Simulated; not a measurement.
Here is the system:

hypothetical SiO$_{2}$ (CdI2 type)

```cif
data_O2Si
_chemical_formula_sum 'Si1 O2'
_space_group_name_H-M_alt 'P-3m1'
_space_group_IT_number 164
_space_group_name_Hall '-P 3 2"'
_cell_length_a 2.67027
_cell_length_b 2.67027
_cell_length_c 4.54229
_cell_angle_alpha 90.000
_cell_angle_beta 90.000
_cell_angle_gamma 120.000
loop_
_atom_site_label
_atom_site_type_symbol
_atom_site_symmetry_multiplicity
_atom_site_Wyckoff_symbol
_atom_site_fract_x
_atom_site_fract_y
_atom_site_fract_z
_atom_site_occupancy
Si1 Si 1 a 0.00000 0.00000 0.00000 1
O1 O 2 d 0.66667 0.33333 0.19876 1
```

This relaxed cell (volume V₀) is scaled evenly in all directions, its shape held. The atoms relax within the cell's symmetry.

Level of theory: r2SCAN+rVV10 (plane waves to 500 eV, PAW, scalar-relativistic). k mesh 14×14×7 (Γ-centred), Fermi-Dirac smearing 0.05 eV. Energies are smeared free energies. Compression counts positive. With the shape held, the modulus is that of even scaling; a crystal free to change shape is softer. SiO2 was placed on the CdI2 prototype; in this space group it isn't among the measured cells at hand, so it is a hypothetical phase, unless it forms under other conditions; the measured ambient cells at hand have space group No. 92 or 136 or 152 or 180. SiO2 was relaxed with its symmetry unable to fall. ΔE is measured from the relaxed starting cell.

The scan covers V/V₀ from 0.840 to 1.160 in 9 points.

**Question.** What is the fitted pressure derivative B₀′?

**Answer.** 3.7.

**Question.** What bulk modulus at fixed cell shape B₀ follows from a third-order Birch-Murnaghan fit?

**Answer.** 159 GPa.

(Under strain, the slope of the energy per volume gives the stress and its curvature an elastic modulus.)
